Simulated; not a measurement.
TiO2 in space group P2_1/c (No. 14; Ti on 4e, O on 4e, O on 4e), DFT-PBEsol with PAW potentials. The conduction-band minimum lies at Y2, with 1 equivalent valley. Second derivatives d²E/dk² of the lowest band at one valley (eV·Å²), along Cartesian directions:

```csv
direction,d²E/dk²
[100],4.630
[010],6.147
[001],1.507
[110],5.386
[101],4.217
[011],3.827
```

Find the principal effective masses, the density-of-states mass and the conductivity mass.

Off-diagonal terms follow from H_xy = H[110] − (H_xx + H_yy)/2, and m*/mₑ = 7.620 eV·Å² over each eigenvalue: 1.2, 1.5, 6.7. One valley's DOS mass (m₁m₂m₃)^(1/3) = 2.3, conductivity mass 3/(Σ 1/mᵢ) = 1.9 mₑ.

What effective density of states Nc follows at 300 K for parabolic valleys?

Nc = 2.509e19 × 1 × (2.3)^(3/2) ≈ 8.8e19 cm⁻³.

With the computed static dielectric constant 27.3 (mean of the diagonal), estimate a hydrogenic donor's binding energy and radius.

E = 13.606 eV × 1.9/27.3² ≈ 35 meV; a = 0.529 Å × ε/m* ≈ 7.6 Å. Semilocal masses tend to be too small when the gap is underestimated.

The first step of the workflow began from a Materials Project structure, measured or hypothetical; the Crystallography Open Database files this formula in space group No. 14, but the cells were not matched. It is not the phase usual at ambient conditions (space group No. 61, 136, 141). The cell was relaxed with PBEsol under the symmetry of its start; its stability against distortions is not shown here. No spin polarisation was allowed.

Potentials: the earlier of the program's two PAW sets. The files were generated under PBE; for other functionals the program regenerates the frozen cores, and for LDA and PBEsol the local potential too.
